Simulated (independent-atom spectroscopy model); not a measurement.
Model calculation of the angle-resolved photoelectron peak ratio of a uniform film on a substrate, with effective attenuation lengths from TPP-2M inelastic mean free paths (nominal band gaps) corrected for elastic scattering by the single-scattering albedo, Dirac-Hartree-Slater cross sections, magic-angle geometry in the dipole approximation. Angles are from the surface normal. Film Bi₂Se₃ (6.58 g/cm³) on Si (2.33 g/cm³), photon energy 1486.7 eV, peaks Bi 4f7/2 (film) and Si 2s (substrate).

Attenuation lengths: 2.27 nm for the film peak in the film, 2.28 nm for the substrate peak in the film and 2.75 nm in the substrate.

Question: The model is R = R∞·[1 − exp(−d/(L_f cos θ))]/exp(−d/(L_s cos θ)), with L_f and L_s the lengths of the film and substrate peaks in the film, and R∞ = 2.878 the ratio of the two bulk signals. How thick is the film?

```
emission angle (°)  film/substrate ratio
                 0                  2.68
                10                  2.74
                20                  2.92
                30                  3.28
                40                  3.92
                45                  4.42
                50                  5.14
                55                  6.19
```

Answer: d = 1.5 nm. At normal emission 1 − exp(−d/L_f) = 0.483 and exp(−d/L_s) = 0.518, which gives R ≈ 2.68.
